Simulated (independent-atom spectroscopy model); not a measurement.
# X-ray reflectivity of Nb₂O₅ / B₄C / Ru / Si / GaAs

Model calculation of the specular X-ray reflectivity by Parratt recursion with Névot-Croce roughness and Henke factors; no beam divergence or background; θ is the grazing angle of incidence, not 2θ. Photon energy 8047.8 eV; layers from the top.

```
layer  density (g/cm³)  thickness (nm)  roughness of its top (nm)
Nb₂O₅             4.03            15.9                       0.73
  B₄C             2.41            12.8                       0.17
   Ru             12.4            3.64                       0.97
   Si             2.11            15.1                       0.26
 GaAs             5.32       substrate                       0.64
```

```tsv
θ (°)	log₁₀ R
0.07	-0.01
0.09	-0.01
0.11	-0.02
0.13	-0.02
0.15	-0.02
0.17	-0.03
0.19	-0.04
0.21	-0.04
0.23	-0.06
0.25	-0.09
0.27	-0.34
0.29	-0.28
0.31	-0.10
0.33	-0.19
0.35	-0.41
0.37	-0.81
0.39	-0.77
0.41	-0.64
0.43	-0.62
0.45	-0.72
0.47	-0.92
0.49	-0.99
0.51	-0.82
0.53	-0.73
0.55	-0.77
0.57	-0.92
0.59	-1.14
0.61	-1.33
0.63	-1.35
0.65	-1.29
0.67	-1.26
0.69	-1.31
0.71	-1.46
0.73	-1.65
0.75	-1.71
0.77	-1.62
0.79	-1.56
0.81	-1.61
0.83	-1.76
0.85	-1.99
0.87	-2.21
0.89	-2.26
0.91	-2.20
0.93	-2.15
0.95	-2.18
0.97	-2.33
0.99	-2.59
1.01	-2.79
1.03	-2.68
1.05	-2.55
```

The reflectivity stays below one half from 0.35° on. Away from its ends the grid shows 7 minima deeper than 0.02 in log₁₀ R, and log₁₀ R is -2.5 at 1.05°.
